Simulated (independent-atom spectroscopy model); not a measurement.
# X-ray reflectivity of LiF / PbS / LiNbO₃ / Ta / MgO

Simulated: specular X-ray reflectivity by Parratt recursion with Névot-Croce roughness and Henke factors; no beam divergence or background; θ is the grazing angle of incidence, not 2θ. Photon energy 8047.8 eV; layers from the top.

| layer | density (g/cm³) | thickness (nm) | roughness of its top (nm) |
| --- | --- | --- | --- |
| LiF | 2.34 | 7.32 | 0.5 |
| PbS | 7.27 | 41.1 | 0.47 |
| LiNbO₃ | 4 | 15.5 | 0.24 |
| Ta | 15.66 | 3.63 | 0.43 |
| MgO | 3.58 | substrate | 0.69 |

(θ (°), log₁₀ R): (0.060, 0.00), (0.070, 0.00), (0.080, 0.00), (0.090, -0.01), (0.100, -0.01), (0.110, -0.01), (0.120, -0.01), (0.130, -0.01), (0.140, -0.01), (0.150, -0.01), (0.160, -0.01), (0.170, -0.02), (0.180, -0.02), (0.190, -0.02), (0.200, -0.02), (0.210, -0.03), (0.220, -0.03), (0.230, -0.03), (0.240, -0.04), (0.250, -0.05), (0.260, -0.06), (0.270, -0.07), (0.280, -0.08), (0.290, -0.10), (0.300, -0.13), (0.310, -0.16), (0.320, -0.21), (0.330, -0.29), (0.340, -0.41), (0.350, -0.60), (0.360, -0.85), (0.370, -0.93), (0.380, -1.04), (0.390, -1.48), (0.400, -1.89), (0.410, -1.38), (0.420, -1.28), (0.430, -1.59), (0.440, -2.90), (0.450, -1.79), (0.460, -1.31), (0.470, -1.25), (0.480, -1.51), (0.490, -2.40), (0.500, -1.93), (0.510, -1.32), (0.520, -1.14), (0.530, -1.20), (0.540, -1.51), (0.550, -2.26), (0.560, -1.92), (0.570, -1.40), (0.580, -1.24), (0.590, -1.31), (0.600, -1.64), (0.610, -2.50), (0.620, -2.24), (0.630, -1.63), (0.640, -1.45), (0.650, -1.51)

The reflectivity stays below one half from 0.34° on. Away from its ends the grid shows 5 minima deeper than 0.02 in log₁₀ R, and log₁₀ R is -1.5 at 0.65°.
